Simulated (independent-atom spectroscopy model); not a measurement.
X-ray reflectivity of TaN / Si

Simulated: specular X-ray reflectivity by Parratt recursion with Névot-Croce roughness and Henke factors; no beam divergence or background; θ is the grazing angle of incidence, not 2θ. Photon energy 10000 eV; layers from the top.

```tsv
layer	density (g/cm³)	thickness (nm)	roughness of its top (nm)
TaN	12.45	6.58	0.4
Si	2.33	substrate	0.12
```

(θ (°), log₁₀ R): (0.100, -0.04), (0.150, -0.07), (0.200, -0.14), (0.250, -0.22), (0.300, -0.33), (0.350, -0.49), (0.400, -0.69), (0.450, -0.96), (0.500, -1.31), (0.550, -1.79), (0.600, -2.48), (0.650, -3.23), (0.700, -2.72), (0.750, -2.43), (0.800, -2.33), (0.850, -2.34), (0.900, -2.45), (0.950, -2.63), (1.000, -2.91), (1.050, -3.33), (1.100, -4.11), (1.150, -5.05), (1.200, -3.90), (1.250, -3.53), (1.300, -3.37), (1.350, -3.33), (1.400, -3.38), (1.450, -3.50), (1.500, -3.71), (1.550, -4.03), (1.600, -4.56), (1.650, -5.48), (1.700, -4.95), (1.750, -4.44), (1.800, -4.21), (1.850, -4.10), (1.900, -4.09), (1.950, -4.16), (2.000, -4.29), (2.050, -4.51), (2.100, -4.81), (2.150, -5.18), (2.200, -5.34), (2.250, -5.13), (2.300, -4.90), (2.350, -4.77), (2.400, -4.71), (2.450, -4.73), (2.500, -4.80), (2.550, -4.92), (2.600, -5.10), (2.650, -5.29), (2.700, -5.44), (2.750, -5.46), (2.800, -5.39), (2.850, -5.30), (2.900, -5.24), (2.950, -5.23), (3.000, -5.26), (3.050, -5.32)

The reflectivity stays below one half from 0.3° on. Away from its ends the grid shows 5 minima deeper than 0.02 in log₁₀ R, and log₁₀ R is -5.3 at 3.05°.
